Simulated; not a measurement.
MgO (CsCl type, space group No. 221) at seven volumes, plane-wave PAW r²SCAN, scaled uniformly. One row is withheld.

| V (Å³/atom) | P (GPa) | gap on the k-mesh (eV) |
|---|---|---|
| 8.215 | 18.08 | 4.48 |
| 8.486 | 11.10 | 4.12 |
| 8.757 | 5.13 | 3.79 |
| 9.027 | 0.00 | 3.49 |
| 9.298 | ? | ? |
| 9.569 | -8.18 | 2.95 |
| 9.840 | -11.43 | 2.70 |

Question: Fit the shown pressures and predict the withheld one.

Answer: P = (3/2)B₀(x^(7/2) − x^(5/2))[1 + (3/4)(B′ − 4)(x − 1)] with x = (V₀/V)^(2/3). Least squares on the six rows gives V₀ = 9.028 Å³/atom, B₀ = 158 GPa, B′ = 4.08. At V = 9.298, x = 0.9805 and P = -4.38 GPa. The run itself gave -4.40 GPa.

Question: Do the same for the gap.

Answer: A parabola in y = ln(V/V₀) gives E_g = 3.49 + (-9.8)y + (8)y² eV; at y = 0.0295 that is 3.21 eV. The run gave 3.21 eV.

Space group Pm-3m (CsCl type). This is a known high-pressure phase of the composition, computed here without temperature, at and around its zero-pressure volume. The r²SCAN relaxation kept the symmetry of its start. At this level the phase is mechanically unstable.

Potentials: the later of the program's two PAW sets.
